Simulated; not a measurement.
The relaxed structure here is a generated cell of ZnS: the first start was made by placing the elements on the sites of a structure type, and the end was not matched to a known phase here, so it may be hypothetical. Known forms of ZnS include space group No. 186, 216.

One stationary structure of ZnS. Space group P4/mmm (No. 123). Computed with PBE (plane waves to 420 eV, PAW, scalar-relativistic).

```xyz
2
Lattice="2.5292 0.0000 0.0000 0.0000 2.5292 0.0000 0.0000 0.0000 5.4094" Properties=species:S:1:pos:R:3 pbc="T T T"
S      1.2646     1.2646     2.7047
Zn     1.2646     1.2646     0.0000
```

```yaml
volume_per_atom: 17.30 Å³
band_gap: no gap (metallic)
Density of states at the Fermi level: about 0.28 states/eV/atom (0.05 eV Fermi–Dirac broadening, 18×18×9 k-mesh)
shortest_distances: S–S 2.53 Å; Zn–Zn 2.53 Å; S–Zn 2.70 Å
k-mesh: 18×18×9
```

Band energies at high-symmetry points (eV from the Fermi level; labels of this space group; no spin-orbit coupling), from −5 eV up to 2.6 eV:

| point | energies |
|---|---|
| Γ | – |
| X | -3.04 -0.55 -0.08 |
| M | -4.77 -4.77 -0.62 |
| Z | -1.47 1.03 |
| R | -3.36 -1.38 2.57 |
| A | -4.63 -4.63 -0.49 |

No spin polarisation in the result.

The run could not lose the symmetry of its start: the end is stationary, and may be a saddle point rather than a minimum.
